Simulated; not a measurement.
An input:

Input:
```yaml
crystal:
  lattice:
    - [2.4448112973, 0.0, 0.0]
    - [-1.2224056486, 2.1172686909, 0.0]
    - [0.0, 0.0, 6.6710500565]
  atoms:
    - { symbol: C, position: [0.0, 0.0, 0.25] }
    - { symbol: C, position: [0.0, 0.0, 0.75] }
    - { symbol: C, position: [0.3333333333, 0.6666666667, 0.25] }
    - { symbol: C, position: [0.6666666667, 0.3333333333, 0.75] }
kpoints:
  mp_grid: { grid: [19, 19, 6] }
  band_path:
    path:
      - [[0.0, 0.0, 0.0], [0.5, 0.0, 0.0], [0.3333333333, 0.3333333333, 0.0], [0.0, 0.0, 0.0], [0.0, 0.0, 0.5], [0.5, 0.0, 0.5], [0.3333333333, 0.3333333333, 0.5], [0.0, 0.0, 0.5]]  # Γ-M-K-Γ-A-L-H-A
      - [[0.5, 0.0, 0.5], [0.5, 0.0, 0.0]]  # L-M
      - [[0.3333333333, 0.3333333333, 0.5], [0.3333333333, 0.3333333333, 0.0]]  # H-K
    npoints: 12
basis: { xc_grid: 2 }
hamiltonian:
  xc: lda
  pseudopotentials: { kind: paw }
scf:
  n_extra_bands: 8
  convergence: { dr2_threshold: 0.0000000001 }
  occupations: { method: gaussian, width: 0.05 }
checkpoint: { write: metal.run }
output:
  forces: true
  stress: true
  eigenvalues: true
  cutoff_correction: 700 eV
  dos:
    e_range: [-15.0, 12.0]
    de: 0.05
    nscf_kmesh: { grid: [29, 29, 10] }
    projected: { site_lists: { cell: [C] } }
```

How many symmetry operations and irreducible k-points will the run report?

24 operations, 160 of 2166 k-points.

With a cutoff of 420 eV, how many plane waves at Γ?

653.

It took roughly 15 core-seconds on shared server cores.

Space group P6_3/mmc (graphite). The LDA relaxation kept the symmetry of its start. A crystal of weakly bound layers computed without a dispersion correction: the cell and the soft elastic constants depend strongly on that.

Potentials: the later of the program's two PAW sets.

The program is a plane-wave DFT code.
